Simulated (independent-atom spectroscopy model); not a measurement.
k-ratios are calculated against notional pure-element standards by Monte Carlo with 8000 tracks; absorption is included, secondary fluorescence is not, and H to Be give no line.

Question: At 20 keV and take-off angle 40° a compound of density 8.088 g/cm³ gives the k-ratios In Lα 0.843, Co Kα 0.149. It holds only these elements. What is its simplest formula?

Answer: The composition follows by iterating the matrix correction: In₃Co, with mass fractions In 85.4 %, Co 14.6 %. The matrix corrections, mass fraction over k-ratio, are In 1.01, Co 0.98; the escaping fractions of the generated X-rays are In 0.83, Co 0.90.

Run: 0.89 s of CPU time on 1 thread of Intel(R) Xeon(R) Processor @ 2.60GHz (shared host), peak memory 0.87 GiB. The time includes the standards where they had not yet been cached.
